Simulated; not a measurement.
In plane-wave PAW PBEsol, ScC in the rock salt structure (Fm-3m) relaxes to a = 4.633 Å. C has 6 nearest neighbours from 2.32 Å (octahedral). Against the elements it lies at -0.19 eV/atom, with no fitted shifts.

Electronic character: metallic (no gap).

An equation-of-state fit gives a bulk modulus of 164 GPa. The relaxed-ion elastic constants in GPa are C11 = 331, C12 = 79.6, C44 = 57.9. The elastic constants imply a Debye temperature near 655 K. The highest mode at Γ lies at 438 cm^-1.

The first step of the workflow began from a Materials Project structure, measured or hypothetical; the Crystallography Open Database copy checked does not list it. Whether it is the stable phase at ambient conditions was not checked. The PBEsol relaxation kept the symmetry of its start; of distortions, only those at the zone centre were tested. The run is not spin-polarised. As this level gives no gap, shear constants depend on the k-mesh and smearing (Fermi–Dirac, 0.1 eV here). As this level gives no gap, phonon frequencies hold no LO–TO term and depend on the k-mesh and smearing (Fermi–Dirac, 0.1 eV here). The references are the lowest solids computed at this level, not always the standard phases.

Potentials: the later of the program's two PAW sets.
